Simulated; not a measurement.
Consider the following.

TiPbO$_{3}$:
```cif
data_O3PbTi
_chemical_formula_sum 'Ti1 Pb1 O3'
_space_group_name_H-M_alt 'P4mm'
_space_group_IT_number 99
_space_group_name_Hall 'P 4 -2'
_cell_length_a 3.85877
_cell_length_b 3.85877
_cell_length_c 4.26962
_cell_angle_alpha 90.000
_cell_angle_beta 90.000
_cell_angle_gamma 90.000
loop_
_atom_site_label
_atom_site_type_symbol
_atom_site_symmetry_multiplicity
_atom_site_Wyckoff_symbol
_atom_site_fract_x
_atom_site_fract_y
_atom_site_fract_z
_atom_site_occupancy
Ti1 Ti 1 b 0.50000 0.50000 0.58316 1
Pb1 Pb 1 a 0.00000 0.00000 0.12350 1
O1 O 2 c 0.00000 0.50000 0.49396 1
O2 O 1 b 0.50000 0.50000 0.99563 1
```

This is the PBEsol-relaxed structure.

All from DFT-PBEsol with PAW potentials, unless another level is named. Estimate the HSE06 gap on the PBEsol cell.

2.94 eV.

Next, the gap with spin–orbit coupling?

1.68 eV.

Give the smallest direct gap on the standard path.

2.39 eV.

Give the conduction-band minimum.

at Z.

Predict the valence-band maximum.

at X.

Symmetry was held in the PBEsol relaxation. No spin polarisation was allowed. Spin–orbit coupling is left out wherever it is not named.

Potentials: the earlier of the program's two PAW sets. The files were generated under PBE; for other functionals the program regenerates the frozen cores, and for LDA and PBEsol the local potential too.
